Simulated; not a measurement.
**How far is this GaSb from the hull?**

All numbers below come from an electronic-structure code, DFT PBE, scalar-relativistic, plane waves, PAW. All cells share a 420 eV cutoff and Γ-centred k meshes spaced at most about 0.3 Å⁻¹ (about 0.25 or finer for metals, 2π included). No spin polarisation.

The zero of energy is the elements' standard structures at the same level; no fitted shifts are applied.

These are static total energies at zero pressure. No dispersion correction is applied, so the spacing and binding between layers, chains or molecules are poorly described (P-6m2), and this can change margins and order among such cells. Spin–orbit coupling, which can matter for Sb, is left out.

The competitors are the elements and 3 reference phases of this chemical system (from databases or known types: Ga3Sb, GaSb, GaSb3), relaxed at the same level; other known phases may be missing.

The candidate was reached from: random cell.

```
CELL_PARAMETERS angstrom
4.45033 0.00000 0.00000
-2.22516 3.85409 0.00000
0.00000 0.00000 5.61313
ATOMIC_POSITIONS crystal
Ga 0.66667 0.33333 0.00000
Sb 0.00000 0.00000 0.00000
```

Question: Is it stable, and against what?

Answer: Not the lowest form: another structure of the same formula lies lower. Its formation energy is 0.306 eV/atom. The lowest competing phase at this composition is this:

```csv
phase,space group,source,share of atoms,ΔE_f (eV/atom)
GaSb,F-43m (No. 216),COD,1.0000,-0.166
```

The candidate lies 0.47 eV/atom above this phase. The candidate matches no cell in the subsets of the Crystallography Open Database and the Materials Project at hand. A phase this far over the hull is unlikely to be made.
